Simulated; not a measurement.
A starting guess for MgO:

```
CELL_PARAMETERS angstrom
      2.85579     0.00000     0.00000
     -1.42789     2.47318     0.00000
      0.00000     0.00000     2.78711
ATOMIC_POSITIONS crystal
  Mg 0.00000 0.00000 0.00000
  O  0.66667 0.33333 0.50000
```

Problem. What pressure does plane-wave PAW PBEsol find here?

Solution. -2.6 GPa.

Problem. Cell and atoms are relaxed under the start's symmetry. What changes?

Solution. The volume shrinks by 1.1 % and the energy changes by -50 meV/atom; space group P-6m2. Structure at the end of this first relaxation, on a 10×10×9 k-mesh:
```
CELL_PARAMETERS angstrom
      2.90888     0.00000     0.00000
     -1.45444     2.51916     0.00000
      0.00000     0.00000     2.65717
ATOMIC_POSITIONS crystal
  Mg 0.00000 0.00000 0.00000
  O  0.66667 0.33333 0.50000
```

A made-up cell: these elements were put on the sites of a structure type; the Crystallography Open Database copy checked does not list it. It is not the phase usual at ambient conditions (space group No. 225). The PBEsol relaxation kept the symmetry of its start; its stability against distortions is not shown here.

Potentials: the later of the program's two PAW sets.
